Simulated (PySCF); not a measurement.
A molecule has these computed properties:

mean static polarisability (PBE/def2-TZVP, PySCF; gas phase, geometry PBE-D3(BJ)/def2-SVP): 60.4 bohr³
dipole moment (B3LYP/def2-TZVP, PySCF; gas phase, geometry PBE-D3(BJ)/def2-SVP): 1.00 D
mean static polarisability (B3LYP/def2-TZVP, PySCF; gas phase, geometry PBE-D3(BJ)/def2-SVP): 58.7 bohr³
orbital gap (PBE/def2-TZVP, PySCF; gas phase, geometry PBE-D3(BJ)/def2-SVP): 4.48 eV
dipole moment (PBE/def2-TZVP, PySCF; gas phase, geometry PBE-D3(BJ)/def2-SVP): 1.00 D
highest occupied level (B3LYP/def2-TZVP, PySCF; gas phase, geometry PBE-D3(BJ)/def2-SVP): -6.29 eV
orbital gap (B3LYP/def2-TZVP, PySCF; gas phase, geometry PBE-D3(BJ)/def2-SVP): 6.24 eV
highest occupied level (PBE/def2-TZVP, PySCF; gas phase, geometry PBE-D3(BJ)/def2-SVP): -5.12 eV

### Question
Which substance is it?
A. C2H7NOSi2 (SMILES CC1=N[SiH2]O[SiH2]1)
B. CH2Cl3FSi (SMILES FC[Si](Cl)(Cl)Cl)
C. C2H7NSi (SMILES C1NC[SiH2]1)
D. C4H5NO (SMILES C1=CN=COC1)

### Answer
C, C2H7NSi (SMILES C1NC[SiH2]1). The others differ: CH2Cl3FSi (SMILES FC[Si](Cl)(Cl)Cl) has highest occupied level -7.66 eV (PBE/def2-TZVP, PySCF; gas phase, geometry B3LYP-D3(BJ)/def2-SVP) and highest occupied level -8.92 eV (B3LYP/def2-TZVP, PySCF; gas phase, geometry B3LYP-D3(BJ)/def2-SVP); C4H5NO (SMILES C1=CN=COC1), computed with a planar ring that is not an energy minimum, has dipole moment 2.11 D (PBE/def2-TZVP, PySCF; gas phase, geometry B3LYP-D3(BJ)/def2-SVP) and orbital gap 3.45 eV (PBE/def2-TZVP, PySCF; gas phase, geometry B3LYP-D3(BJ)/def2-SVP); C2H7NOSi2 (SMILES CC1=N[SiH2]O[SiH2]1) has dipole moment 1.66 D (B3LYP/def2-TZVP, PySCF; gas phase, geometry r2SCAN-D4/def2-SVP) and mean static polarisability 81.3 bohr³ (B3LYP/def2-TZVP, PySCF; gas phase, geometry r2SCAN-D4/def2-SVP).
